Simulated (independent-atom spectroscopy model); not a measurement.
# NaBF₄: microprobe k-ratios

Material: NaBF₄, density 2.509 g/cm³ (from a cell in the Crystallography Open Database). k-ratios are calculated against notional pure-element standards by Monte Carlo with 8000 tracks; absorption is included, secondary fluorescence is not, and H to Be give no line. Absorption of lines under 1 keV comes from tables that are poor there, so their k-ratios are uncertain by tens of per cent; lines near an edge of the matrix are ill-defined too.

Beam 10 keV at normal incidence, take-off angle 40°.

| line | mass share (%) | k-ratio | k / mass fraction | escaping fraction | mean depth (nm) |
| --- | --- | --- | --- | --- | --- |
| Na Kα | 20.9 | 0.131 | 0.63 | 0.59 | 400 |
| B Kα | 9.8 | 0.0214 | 0.22 | 0.10 | 450 |
| F Kα | 69.2 | 0.648 | 0.94 | 0.81 | 420 |

Run: 0.34 s of CPU time on 1 thread of Intel(R) Xeon(R) Processor @ 2.60GHz (shared host), peak memory 0.87 GiB. The time includes the standards where they had not yet been cached.
